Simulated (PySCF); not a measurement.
A molecule has these computed properties:

```
Quantity                                                                                                Value
--------------------------------------------------------------------------------------------------  ---------
mean static polarisability (CAM-B3LYP/def2-TZVPD, PySCF; gas phase, geometry PBE0-D3(BJ)/def2-SVP)  126 bohr³
dipole moment (CAM-B3LYP/def2-TZVPD, PySCF; gas phase, geometry PBE0-D3(BJ)/def2-SVP)                  2.84 D
dipole moment (PBE/def2-TZVPD, PySCF; gas phase, geometry PBE0-D3(BJ)/def2-SVP)                        2.37 D
mean static polarisability (PBE0/def2-TZVPD, PySCF; gas phase, geometry B3LYP-D3(BJ)/def2-SVP)      129 bohr³
dipole moment (PBE0/def2-TZVPD, PySCF; gas phase, geometry B3LYP-D3(BJ)/def2-SVP)                      2.78 D
mean static polarisability (PBE/def2-TZVPD, PySCF; gas phase, geometry PBE0-D3(BJ)/def2-SVP)        133 bohr³
```

Question: Which substance is it?
A) BiF3 (SMILES [F][Bi]([F])[F])
B) HI2Si (SMILES I[SiH]I, multiplicity 2)
C) BiCl3 (SMILES [Cl][Bi]([Cl])[Cl])
D) BiI2 (SMILES [I][Bi][I], multiplicity 2)

Answer: D, BiI2 (SMILES [I][Bi][I], multiplicity 2). The others differ: HI2Si (SMILES I[SiH]I, multiplicity 2) has dipole moment 0.60 D (PBE0/def2-TZVPD, PySCF; gas phase, geometry PBE0-D3(BJ)/def2-SVP) and mean static polarisability 105 bohr³ (PBE0/def2-TZVPD, PySCF; gas phase, geometry PBE0-D3(BJ)/def2-SVP); BiF3 (SMILES [F][Bi]([F])[F]) has mean static polarisability 40.6 bohr³ (CAM-B3LYP/def2-TZVPD, PySCF; gas phase, geometry PBE-D3(BJ)/def2-SVP) and dipole moment 5.43 D (CAM-B3LYP/def2-TZVPD, PySCF; gas phase, geometry PBE-D3(BJ)/def2-SVP); BiCl3 (SMILES [Cl][Bi]([Cl])[Cl]) has dipole moment 3.75 D (PBE/def2-TZVPD, PySCF; gas phase, geometry B3LYP-D3(BJ)/def2-SVP) and dipole moment 3.98 D (PBE0/def2-TZVPD, PySCF).
